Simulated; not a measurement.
Unnamed-code input:

Unnamed-code input:
```yaml
crystal:
  lattice:
    - [0.0, 1.96, 1.96]
    - [1.96, 0.0, 1.96]
    - [1.96, 1.96, 0.0]
  atoms:
    - { symbol: Pt, position: [0.0, 0.0, 0.0] }
kpoints:
  mp_grid: { grid: [14, 14, 14] }
basis: { xc_grid: 2 }
hamiltonian:
  xc: pbe
  pseudopotentials: { kind: paw }
scf:
  occupations: { method: gaussian, width: 0.1 }
relax:
  f_tol: 0.02
  max_steps: 150
  cell: {}
output: { eigenvalues: true }
```

Output (shortened):

```
Relaxation: its limit of steps is 150 (relax.max_steps)
Pseudopotentials: kind: paw
Pseudopotential: Pt, paw, valence charge 18
Functional definition: PBE
Crystal: 1 atoms, lattice volume = 15.059 Å³
Basis set: ecut = 420 eV, 283 PW (Γ), exchange–correlation on 40×40×40 points (8 copies of the dense FFT grid, shifted against one another)
Bands: 13, of which v1, the nominal top of the filled ones, is band 9 counted from 1 (8 counted from 0)
Symmetry: 48 space group operations
Space group: Fm-3m (ITA 225), of the structure as read, at distance tolerance 2.5e-5 Å
k-points: 104 of 2744
Initial wavefunctions: pseudopotential atomic-orbital guess
Eigensolver: davidson
Functional: x = pbe(κ = 0.804, μ = 0.2195149727645171), c = pbe(β = 0.06672455060314922)
all-band conjugate gradients solve this SCF's bands
SCF 1 converged in 6 iterations: F = -12523.008084 eV  dr2 = 3.45e-9
relax step   1: F+E_penalty+E_count = -12523.00808440 eV  Δ(F+E_penalty+E_count) = +0.000e0 eV  max|allowed force component| = 0.000e0 eV/Å  Δτ_max = 0.0000 Å  P = +10.342 GPa  Ω = 15.059 Å³  (6 SCF iters, dr2 threshold 1.00e-7 eV, accepted)
density extrapolation: transplant  |δρ|_rms = 5.239e-2 e/Å³  SAD shift = 1.519e-1 e/Å³
Crystal: 1 atoms, lattice volume = 16.631 Å³
Basis set: ecut = 420 eV, 331 PW (Γ), exchange–correlation on 40×40×40 points (8 copies of the dense FFT grid, shifted against one another)
Initial density: handed on by an earlier stage of this run
Initial wavefunctions: those handed on with the density
SCF 2 converged in 6 iterations: F = -12522.982148 eV  dr2 = 1.66e-10
relax step   2: F+E_penalty+E_count = -12522.98214837 eV  Δ(F+E_penalty+E_count) = +2.594e-2 eV  max|allowed force component| = 0.000e0 eV/Å  Δτ_max = 0.0000 Å  P = -12.961 GPa  Ω = 16.631 Å³  energy of the carried Pulay correction = -7.298e-4 eV  (6 SCF …
density extrapolation: transplant  |δρ|_rms = 4.765e-2 e/Å³  SAD shift = 8.520e-2 e/Å³
Crystal: 1 atoms, lattice volume = 15.718 Å³
SCF 3 converged in 7 iterations: F = -12523.025293 eV  dr2 = 1.10e-12
relax step   3: F+E_penalty+E_count = -12523.02529286 eV  Δ(F+E_penalty+E_count) = -1.721e-2 eV  max|allowed force component| = 0.000e0 eV/Å  Δτ_max = 0.0000 Å  P = -1.299 GPa  Ω = 15.718 Å³  energy of the carried Pulay correction = -3.151e-4 eV  (7 SCF iters, accepted)
density extrapolation: transplant  |δρ|_rms = 5.040e-2 e/Å³  SAD shift = 7.495e-3 e/Å³
Crystal: 1 atoms, lattice volume = 15.642 Å³
SCF 4 converged in 4 iterations: F = -12523.025665 eV  dr2 = 6.51e-10
relax step   4: F+E_penalty+E_count = -12523.02566505 eV  Δ(F+E_penalty+E_count) = -3.722e-4 eV  max|allowed force component| = 0.000e0 eV/Å  Δτ_max = 0.0000 Å  P = -0.106 GPa  Ω = 15.642 Å³  energy of the carried Pulay correction = -2.793e-4 eV  (4 SCF …
density extrapolation: transplant  |δρ|_rms = 5.063e-2 e/Å³  SAD shift = 6.628e-4 e/Å³
Crystal: 1 atoms, lattice volume = 15.635 Å³
Basis set: ecut = 420 eV, 307 PW (Γ), exchange–correlation on 40×40×40 points (8 copies of the dense FFT grid, shifted against one another)
SCF 5 converged in 2 iterations: F = -12523.025670 eV  dr2 = 1.17e-8
relax step   5: F+E_penalty+E_count = -12523.02567040 eV  Δ(F+E_penalty+E_count) = -5.356e-6 eV  max|allowed force component| = 0.000e0 eV/Å  Δτ_max = 0.0000 Å  P = +0.001 GPa  Ω = 15.635 Å³  energy of the carried Pulay correction = -2.762e-4 eV  (2 SCF …
Crystal: 1 atoms, lattice volume = 15.635 Å³
Initial wavefunctions: pseudopotential atomic-orbital guess (no wavefunctions were taken with the density)
SCF 6 converged in 5 iterations: F = -12523.025920 eV  dr2 = 1.02e-12
relax step   6: F+E_penalty+E_count = -12523.02592050 eV  Δ(F+E_penalty+E_count) = -2.501e-4 eV  max|allowed force component| = 0.000e0 eV/Å  Δτ_max = 0.0000 Å  P = -0.016 GPa  Ω = 15.635 Å³  stress off target by 1.58e-2 GPa  SCF on the basis re-selected at …
SCF converged after 5 iterations
Stability not checked: this state was not tested for a lower state beside it, because too few of the mixer's solves of this state at the end of the SCF gave a …
Free energy (F): -12523.025920 eV
Harris-Foulkes:  -12523.025920 eV  (|F-HF|=5.46e-12)
Internal energy: -12523.017079 eV  (E = F + TS)
E sigma→0 (E₀):  -12523.021500 eV
Entropy (-TS):   -0.008841 eV (-8.841 meV/atom)
Fermi energy:    22.285269 eV
--- Per-component energies (eV) ---
  E_band       = -145.118265
  E_kinetic    = 637.014500
  E_local      = -1508.684857  (includes V_loc(G=0)·N_el)
  E_nonlocal   = 199.791506
  E_hartree    = 558.828925
  E_xc         = -261.611092
  E_vxc        = -302.615299  (∫ρ·V_xc dr)
  E_paw        = -9453.890756  (= ΣΔE_a)
  E_vpaw       = -288.282163  (= ΣTr[D̂ρ^β])
  E_aug_tail   = 0.000199  (compensation charges beyond the density's cutoff)
  E_ewald      = -2694.465506
  E_smearing   = -0.008841  (= −TS)
  E_closure    = 0.000000  (closes the sum)
  Σ components = -12523.025920   (vs F -12523.025920, Δ=0.00e0)
--- Forces (eV/Å), atoms counted from 1 ---
  atom   1  Pt     0.00000000     0.00000000     0.00000000
  max |Σ_I F_I| component: 0.0 eV/Å
--- Stress (GPa, compression-positive) ---
       -0.015758       0.000000       0.000000
        0.000000      -0.015758       0.000000
        0.000000       0.000000      -0.015758
  P = ⅓ Tr σ = -0.0158 GPa (-0.158 kbar)
  The stress holds the Pulay correction. Without it, at fixed plane waves, as pw.x and ABINIT print it: P = -0.0873 GPa
  The stress includes an estimate of the error left by incomplete SCF convergence (largest component  0.0000 GPa; it does not cover the PAW one-centre terms).
--- Band table (eV; the first three rows and the last of 104) ---
  k-point 0: bands = ["-76.0763", "-30.0919", "-30.0919", "-30.0919", "12.4681", "18.7157", "18.7157", "18.7157", "20.7536", "20.7536", "37.0075", "41.7521", "41.7521"]
  k-point 1: bands = ["-76.0750", "-30.1129", "-30.0950", "-30.0950", "12.6667", "18.6312", "18.7926", "18.7926", "20.7126", "20.7126", "37.3022", "40.7291", "42.0442"]
  k-point 2: bands = ["-76.0711", "-30.1712", "-30.1034", "-30.1034", "13.2316", "18.4386", "18.9715", "18.9715", "20.6531", "20.6531", "38.0227", "38.8011", "42.8714"]
  k-point 103: bands = ["-76.0393", "-30.3933", "-30.3409", "-30.2513", "16.8502", "17.4810", "18.5743", "20.5456", "22.7621", "29.2296", "29.4894", "31.2347", "34.0360"]
  band table: 13 of 13 bands, residual norms ≤ 1.0e-3 eV
--- Relaxed structure (5 steps of the walk, 4 accepted, 1 SCFs on fresh bases) ---
  F+E_penalty+E_count = -12523.02592050 eV   max|allowed force component| = 0.000e0 eV/Å   (the final SCF, on the basis selected at the relaxed cell)
to start a new deck from the relaxed geometry:
  cell:  # Å, volume = 15.6351 Å³
    - [0.0, 1.9846798747009784, 1.9846798747009784]
    - [1.9846798747009784, 0.0, 1.9846798747009784]
    - [1.9846798747009784, 1.9846798747009784, 0.0]
  atoms:
    - { symbol: Pt, position: [0.0, 0.0, 0.0] }
```

Cost: around 9 core-seconds (rough) on shared cores.

Symmetry was held in the PBE relaxation. The run is not spin-polarised. Scalar-relativistic: spin–orbit coupling is off unless named, which matters more the heavier the elements.

Potentials: the later of the program's two PAW sets.

The unnamed code is a plane-wave DFT program.
